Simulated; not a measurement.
**RaBr2 (MoSi2-type structure)**

Computed with an electronic-structure code (plane waves, PAW, 600 eV cutoff): PBEsol, scalar-relativistic, no spin polarisation, 8×8×8 k-mesh, Gaussian smearing of 0.05 eV; PAW files: the program's generated set soft_2.

```cif
data_structure
_symmetry_space_group_name_H-M 'P 1'
_symmetry_Int_Tables_number 1
_cell_length_a 6.0403
_cell_length_b 6.0403
_cell_length_c 6.0403
_cell_angle_alpha 137.968
_cell_angle_beta 137.968
_cell_angle_gamma 60.953
_cell_volume 97.71
loop_
_atom_site_label
_atom_site_type_symbol
_atom_site_fract_x
_atom_site_fract_y
_atom_site_fract_z
_atom_site_occupancy
Ra1 Ra 0.00000 0.00000 0.00000 1
Br1 Br 0.34107 0.34107 0.00000 1
Br2 Br 0.65893 0.65893 0.00000 1
```

The cell came from substitution into a structure type; whether the compound takes it is for experiment to say.

The cell above was scaled in volume, and shape and atoms were relaxed at each volume within its symmetry. Energies are counted from the cell above.

Cell and atoms are those of this level's equilibrium.

```
V (Å³/atom)  ΔE (meV/atom)  P from the stress (GPa)
     31.268           5.53                     1.42
     31.919           1.31                     0.67
     32.571           0.00                     0.00
     33.222           1.19                    -0.59
     33.874           4.66                    -1.12
```

Question: Do the energies and the pressures agree? Compare −ΔE/ΔV between neighbouring points (1 meV/Å³ = 0.1602 GPa) with the mean of their pressures.

Answer: 
| interval (Å³/atom) | −ΔE/ΔV (GPa) | mean P (GPa) |
| --- | --- | --- |
| 31.27 to 31.92 | 1.0 | 1.0 |
| 31.92 to 32.57 | 0.3 | 0.3 |
| 32.57 to 33.22 | -0.3 | -0.3 |
| 33.22 to 33.87 | -0.9 | -0.9 |
They differ by 0.01 GPa at most.

Question: What do the two routes give for V0, B0 and B0′?

Answer: A third-order Birch–Murnaghan fit of the energies: V0 = 32.57 Å³/atom, B0 = 31 GPa, B0′ = 5.0. A polynomial of P in ln V, with B = −dP/d ln V at P = 0: V0 = 32.57 Å³/atom, B0 = 31 GPa, B0′ = 5.0.

B0·V0 = 31.2 GPa × 32.57 Å³ = 6.35 eV/atom sets the scale: near the minimum ΔE ≈ ½ B0 V0 x², with x = V/V0 − 1, and a pressure of 0.3 GPa squeezes the volume by about 1 %. At the ends of the curve: x = −4.0 % predicts 5.1 meV/atom and the run gives 5.5; x = +4.0 % predicts 5.1 meV/atom and the run gives 4.7. The lopsidedness is anharmonic: atoms resist being pushed together more than being pulled apart.

For elements this heavy, spin–orbit coupling would shift levels and gaps; it isn't included here.

Wall time of the runs with 3 atoms in the input, where recorded: PBEsol fixed-volume relaxation (4 runs), 14 to 19 s each; PBEsol single point, 17 s. They ran on 4 threads of Intel Xeon Platinum 8488C (Sapphire Rapids). Launch command: `dft run input.yaml --threads 4 --pin off --max-ram 4096MiB --backend cpu --events-out ev --progress --plain --runs-dir out`. The times give a sense of scale, and aren't a controlled comparison. The hosts were shared, and the program was a development build.
